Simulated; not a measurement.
The relaxed structure here is a generated cell of Rh: the first start was made by placing the elements on the sites of a structure type, and the end was not matched to a known phase here, so it may be hypothetical. Known forms of Rh include space group No. 225.

The end point of a relaxation of Rh. Space group P6₃/mmc (No. 194), AFLOW prototype A_hP4_194_ac (A3', as in La). These are PBEsol (plane waves to 420 eV, PAW, scalar-relativistic) values and carry that method's errors.

```cif
data_Rh4
_chemical_formula_sum 'Rh4'
_space_group_name_H-M_alt 'P 1'
_space_group_IT_number 1
_cell_length_a 2.67525
_cell_length_b 2.67525
_cell_length_c 8.73141
_cell_angle_alpha 90.000
_cell_angle_beta 90.000
_cell_angle_gamma 120.000
loop_
_space_group_symop_operation_xyz
  'x, y, z'
loop_
_atom_site_label
_atom_site_type_symbol
_atom_site_fract_x
_atom_site_fract_y
_atom_site_fract_z
_atom_site_occupancy
Rh1 Rh 0.00000 0.00000 0.00000 1
Rh2 Rh 0.00000 0.00000 0.50000 1
Rh3 Rh 0.33333 0.66667 0.25000 1
Rh4 Rh 0.66667 0.33333 0.75000 1
```

- Volume per atom = 13.53 Å³
- Band gap = zero (metallic)
- Density of states at the Fermi level = about 1.4 states/eV/atom (0.05 eV Fermi–Dirac broadening, 20×20×6 k-mesh)
- Shortest distances = Rh–Rh 2.67 Å
- k-mesh = 20×20×6

No spin polarisation in the result.

The run could not lose the symmetry of its start, so the end can be a saddle point.

All atoms sit on sites fixed by symmetry, so only the cell could relax.
